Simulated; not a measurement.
Cl (molecular I2 type), relaxed with LDA (plane waves, PAW): a = 6.188 Å, b = 3.713 Å, c = 7.794 Å, α = 90.00°, β = 90.00°, γ = 90.00°.

```
Quantity  Result
--------  ------
gap (eV)    1.86
```

Task: The same phase is relaxed and computed with PBE+D3(BJ) in the same code. What are the cell and these values now?

Result: a = 6.5910 Å, b = 4.0720 Å, c = 8.0915 Å, α = 90.00°, β = 90.00°, γ = 90.00°.

- gap (eV): 2.19

Relaxed far from the usual cell of the phase: Cl, molecular I2 type with LDA. Gas or liquid at ambient conditions: Cl, molecular I2 type. Weakly bound layers, chains or molecules computed without a dispersion correction, so cells and soft constants are ill determined: Cl, molecular I2 type with LDA. All cells were relaxed under the symmetry of their starts (and spin orders); stability against distortions was not tested throughout.

Potentials: the later of the program's two PAW sets.

The program is a plane-wave DFT code.
